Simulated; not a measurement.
Calculated with an electronic-structure code: ZrGe, relaxation

Launch command:

```bash
dft run input.yaml --threads 2 --pin off --max-ram 3584MiB --backend cpu --events-out ev --progress --plain --runs-dir out
```

Input:

```yaml
crystal:
  lattice:
    - [0.0, 2.626407, 2.626407]
    - [2.626407, 0.0, 2.626407]
    - [2.626407, 2.626407, 0.0]
  atoms:
    - { symbol: Ge, position: [0.0, 0.0, 0.0] }
    - { symbol: Zr, position: [0.5, 0.5, 0.5] }
  symmetry: { tolerance: 0.0003 }
kpoints:
  mp_grid: { grid: [11, 11, 11], shift: [0, 0, 0] }
magnetization:
  spin_polarized: false
scf:
  occupations: { method: fermi_dirac }
  lower_state_search: "off"
hamiltonian:
  pseudopotentials: { kind: paw }
  xc: r2scan
basis:
  ecutwfc: 500
  fft_grid_basis: typed
relax:
  max_steps: 40
  cell: { p_target: 0.0 }
output:
  forces: true
  stress: true
  eigenvalues: true
  bader: true
  populations: true
  elf: true
  write_potential: true
  volumetric_format: npy
  dos:
    e_range: [-12, 8]
    de: 0.05
    projected: { site_lists: { Ge: [Ge], Zr: [Zr] } }
  write_density: true
checkpoint:
  read: saved_state
```

Origin of the cell: a known structure type with other elements, at an estimated volume, so it need not be a known compound.

The smearing width isn't typed, so it takes its default of 0.1 eV.

The saved state is a converged single point of the same cell.

Steps («new basis» is an SCF on plane waves selected anew at the same cell):

| step | ΔF (meV/atom) | max force component (eV/Å) | P (GPa) | volume (Å³) | SCF iterations | step was |
| --- | --- | --- | --- | --- | --- | --- |
| 1 | 0.0 | 0.000 | 18.01 | 36.23 | 5 | accepted |
| 2 | -115.1 | 0.000 | -2.30 | 41.80 | 8 | accepted |
| 3 | -118.3 | 0.000 | -0.40 | 41.08 | 6 | accepted |
| 4 | -118.5 | 0.000 | 0.01 | 40.93 | 4 | accepted |
| 5 | -119.6 | 0.000 | 0.03 | 40.93 | 6 | new basis |

Step 1, with forces in eV/Å:

```xyz
2
Lattice="0.000 2.626 2.626 2.626 0.000 2.626 2.626 2.626 0.000" Properties=species:S:1:pos:R:3:forces:R:3 pbc="T T T" step=1
Ge    0.000    0.000    0.000    0.000    0.000    0.000
Zr    2.626    2.626    2.626    0.000    0.000    0.000
```

Step 2, with forces in eV/Å:

```xyz
2
Lattice="0.000 2.754 2.754 2.754 0.000 2.754 2.754 2.754 0.000" Properties=species:S:1:pos:R:3:forces:R:3 pbc="T T T" step=2
Ge    0.000    0.000    0.000    0.000    0.000    0.000
Zr    2.754    2.754    2.754    0.000    0.000    0.000
```

Step 3, with forces in eV/Å:

```xyz
2
Lattice="0.000 2.739 2.739 2.739 0.000 2.739 2.739 2.739 0.000" Properties=species:S:1:pos:R:3:forces:R:3 pbc="T T T" step=3
Ge    0.000    0.000    0.000    0.000    0.000    0.000
Zr    2.739    2.739    2.739    0.000    0.000    0.000
```

Step 5, with forces in eV/Å:

```xyz
2
Lattice="0.000 2.735 2.735 2.735 0.000 2.735 2.735 2.735 0.000" Properties=species:S:1:pos:R:3:forces:R:3 pbc="T T T" step=5
Ge    0.000    0.000    0.000    0.000    0.000    0.000
Zr    2.735    2.735    2.735    0.000    0.000    0.000
```

| Quantity | Value |
| --- | --- |
| Free energy lowered by | 119.6 meV/atom |
| Volume change | 12.97 % |
| Final pressure | 0.03 GPa |
| Relaxation steps listed | 5 |

Caveats: no moments, though an odd count or open d shells may carry them; the relaxation held the start's symmetry, so the end may be a saddle point.

It ran for 20 s on 2 threads of Arm Neoverse V1, on a shared host, peak memory 0.48 GiB, from a saved density.
